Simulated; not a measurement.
Crystals of one structure type (rock salt) and one family of elements, relaxed and computed with plane-wave PAW PBEsol.

```tsv
crystal	K_Hill (GPa)	G_Hill (GPa)
KBr	15.4	8.2
RbCl	16.5	8.4
NaI	17.1	9.2
NaBr	21.5	?
LiI	22.6	15.0
KF	33.2	18.1
LiF	72.1	51.9
```

### Question
Fit a straight line to ln G against ln K and predict the withheld value.

### Answer
Least squares on the 6 shown rows: ln G = 1.18 × ln K + (-1.123), with a scatter of 8 %. For NaBr this gives 12.1. The run itself gave 12.2, within the scatter.

All cells were relaxed under the symmetry of their starts (and spin orders); stability against distortions was not tested throughout. Scalar-relativistic: spin–orbit coupling is off unless named, which matters more the heavier the elements.

Potentials: the later of the program's two PAW sets.
